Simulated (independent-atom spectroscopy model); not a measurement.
## X-ray reflectivity of CdTe / Be / CaF₂ / Si / SiC

Calculated: specular X-ray reflectivity by Parratt recursion with Névot-Croce roughness and Henke factors; no beam divergence or background; θ is the grazing angle of incidence, not 2θ. Photon energy 10000 eV; layers from the top.

```tsv
layer	density (g/cm³)	thickness (nm)	roughness of its top (nm)
CdTe	5.56	14	0.64
Be	1.83	9.24	0.13
CaF₂	2.8	2.66	0.58
Si	2.09	1.85	0.4
SiC	3.21	substrate	0.62
```

(θ (°), log₁₀ R): (0.080, -0.02), (0.110, -0.03), (0.140, -0.05), (0.170, -0.07), (0.200, -0.52), (0.230, -0.17), (0.260, -0.34), (0.290, -0.70), (0.320, -1.27), (0.350, -2.17), (0.380, -2.03), (0.410, -1.70), (0.440, -1.73), (0.470, -1.94), (0.500, -2.15), (0.530, -2.40), (0.560, -3.08), (0.590, -3.69), (0.620, -2.59), (0.650, -2.36), (0.680, -2.46), (0.710, -2.86), (0.740, -3.54), (0.770, -3.63), (0.800, -3.76), (0.830, -5.19), (0.860, -3.67), (0.890, -3.15), (0.920, -3.05), (0.950, -3.21), (0.980, -3.66), (1.010, -4.62), (1.040, -5.74), (1.070, -4.78), (1.100, -4.32), (1.130, -3.95), (1.160, -3.78), (1.190, -3.82), (1.220, -4.06), (1.250, -4.53)

The reflectivity stays below one half from 0.26° on. Away from its ends the grid shows 5 minima deeper than 0.02 in log₁₀ R, and log₁₀ R is -4.5 at 1.25°.
